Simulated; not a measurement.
AlP:
```yaml
crystal:
  lattice:
    - [3.82094, 0.00000, 0.00000]
    - [-1.91047, 3.30903, 0.00000]
    - [0.00000, 0.00000, 8.63262]
  atoms:
    - { symbol: Al, position: [0.50000, 0.00000, 0.50000] }
    - { symbol: Al, position: [0.00000, 0.50000, 0.16667] }
    - { symbol: Al, position: [0.50000, 0.50000, 0.83333] }
    - { symbol: P, position: [0.50000, 0.00000, 0.00000] }
    - { symbol: P, position: [0.00000, 0.50000, 0.66667] }
    - { symbol: P, position: [0.50000, 0.50000, 0.33333] }
```

Cartesian axes are those of the cell as given.

Task: Give the proper piezoelectric stress tensor with relaxed ions from plane-wave PAW PBEsol.

Result: In C/m², rows x, y, z, Voigt columns; mesh uncertainty up to 0.00.
```
 0.00   0.00   0.00   0.12   0.00   0.00
 0.00   0.00   0.00   0.00  -0.12   0.00
 0.00   0.00   0.00   0.00   0.00   0.00
```

The elastic tensor of the same run (GPa):

```
 157  55.6  66.2   0.0   0.0   0.0
55.6   157  66.2   0.0   0.0   0.0
66.2  66.2   182   0.0   0.0   0.0
 0.0   0.0   0.0  50.0   0.0   0.0
 0.0   0.0   0.0   0.0  50.0   0.0
 0.0   0.0   0.0   0.0   0.0  50.8
```

Task: Convert to strain constants d = e·S.

Result: In pC/N:
```
 0.0   0.0   0.0   2.4   0.0   0.0
 0.0   0.0   0.0   0.0  -2.4   0.0
 0.0   0.0   0.0   0.0   0.0   0.0
```

Space group P6_222. The start of the workflow was typed in or built on a structure type; neither database checked (COD, Materials Project) lists it. It is not the phase usual at ambient conditions (space group No. 216). The cell was relaxed with PBEsol under the symmetry of its start; of distortions, only those at the zone centre were tested.

Potentials: the earlier of the program's two PAW sets. The files were generated under PBE; for other functionals the program regenerates the frozen cores, and for LDA and PBEsol the local potential too.
